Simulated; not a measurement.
TlBiTe$_{2}$ in space group R-3m (No. 166; Bi on 3b, Te on 6c, Tl on 3a), PBE (plane waves, PAW), all energies at zero smearing, with the estimated change up to a 700 eV cutoff added, with one set of potentials and settings (totals compare only within such a set). Cell of 4 atoms (1 Bi, 2 Te, 1 Tl): -37801.876 eV.

```json
[
 {"element": "Bi", "reference phase": "R-3m, 2 atoms in the cell", "E (eV/atom)": "-12396.5536"},
 {"element": "Te", "reference phase": "P3_221, 3 atoms in the cell", "E (eV/atom)": "-6979.9590"},
 {"element": "Tl", "reference phase": "P6_3/mmc, 2 atoms in the cell", "E (eV/atom)": "-11444.1498"}
]
```

Formation energy per atom, worked out: (-37801.876 − 1×(-12396.5536) − 2×(-6979.9590) − 1×(-11444.1498))/4 = -0.314 eV/atom (-30 kJ per mol of atoms), at 0 K, without zero-point energy or fitted corrections.

The workflow started from an entry of the Crystallography Open Database (COD). Its standing as an ambient phase is unchecked. The cell was relaxed with PBE under the symmetry of its start; whether a distortion lowers the energy is not shown. The references are the lowest solids computed at this level, not always the standard phases. Scalar-relativistic: spin–orbit coupling is off unless named, which matters more the heavier the elements.

Potentials: the later of the program's two PAW sets.
